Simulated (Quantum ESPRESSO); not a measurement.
**CdBr₂ (R-3m) under strain**

```
CELL_PARAMETERS angstrom
      2.01112     1.16112     6.49051
     -2.01112     1.16112     6.49051
      0.00000    -2.32224     6.49051
ATOMIC_POSITIONS crystal
  Cd 0.00000 0.00000 0.00000
  Br 0.74752 0.74752 0.74752
  Br 0.25248 0.25248 0.25248
```
The cell was made here from a computed Materials Project entry: atoms relaxed in the unchanged cell (PBE without dispersion, pw.x of a modified build of Quantum ESPRESSO, symmetry kept). The parent is CdBr2 in R-3m; whether this form has been observed was not checked. Stability against distortions was not tested.

The last row's change in full: strained by +2 % along the unique axis and by -1 % across it, atoms relaxed (PBE, pw.x of Quantum ESPRESSO); the other rows go along the same path.

Method: field gradients by a PBE PAW density (pw.x of Quantum ESPRESSO, JTH datasets) with the all-electron reconstruction of Petrilli and co-workers, 20 Ha, k-mesh 7×7×7 through Γ. Values are those of the named site's first atom. Cores are frozen. Against all-electron runs on small test molecules, this scheme's |Vzz| missed by −5 % on Br. Cd had no test against all-electron runs. The structure is static (0 K, no zero-point motion).

Unchanged cell: Vzz Cd (a.u.) = 0.097, Vzz Br (a.u.) = -0.448.

**Question.** How do these values move along the path (axial strain (%): -2, +2)?

**Answer.** 
```tsv
axial strain (%)	Vzz Cd (a.u.)	Vzz Br (a.u.)
-2	0.140	-0.592
0	0.097	-0.448
+2	0.054	-0.303
```
